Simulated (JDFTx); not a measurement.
```json
{
 "surface": "PtBi(0001), Bi outermost, slab composition Pt3Bi4",
 "bulk": "PtBi, P6_3/mmc, lattice of mp-1066078 (not re-optimised)",
 "slab": "7 atoms in 7 planes, 1x1, 8.1 Å between the outermost planes",
 "in-plane cell": "4.382 × 4.382 Å, 16.63 Å²",
 "cell_height": "24.3 Å",
 "sampling": "6×6×1 k mesh, Fermi smearing 0.01 Ha, no spin polarisation"
}
```

Whether this polymorph is the ambient one wasn't checked.

Profiles through the double layer of this slab, charged, in CANDLE, water, 1 M NaF; PBE, GBRV ultrasoft potentials, plane waves to 20/100 Ha, a modified build of JDFTx. z is the height above the outermost atoms, φ the plane-averaged electrostatic potential energy of an electron (zero in the bulk liquid), ρ_b the bound charge of solvent and ions, s the cavity shape function (0 in the solid, 1 in the liquid).

```csv
z (Å),n (e/Å³),s,φ (eV),ρ_b (10⁻³ e/Å³)
0.81,0.1709,0.00,-1.867,-0.08
1.27,0.0475,0.00,-1.216,-1.56
1.73,0.0132,0.01,-0.407,-5.72
2.20,0.0036,0.10,-0.083,-3.15
2.66,0.0010,0.34,-0.041,0.21
3.12,0.0003,0.63,-0.031,0.17
3.58,0.0001,0.88,-0.025,0.04
4.05,0.0000,0.99,-0.022,0.01
4.51,0.0000,1.00,-0.019,0.00
4.97,0.0000,1.00,-0.016,-0.01
5.44,0.0000,1.00,-0.014,-0.01
5.90,0.0000,1.00,-0.012,-0.01
6.36,0.0000,1.00,-0.010,-0.01
6.82,0.0000,1.00,-0.009,-0.01
7.29,0.0000,1.00,-0.007,0.00
7.75,0.0000,1.00,-0.006,0.00
```

Problem. Is the electrode positively or negatively charged, and roughly by how much?

Solution. Positively: σ = 7.5 μC/cm² per face. The liquid's bound charge is of the opposite sign overall, and far from the surface φ decays with the screening length (3.0 Å).
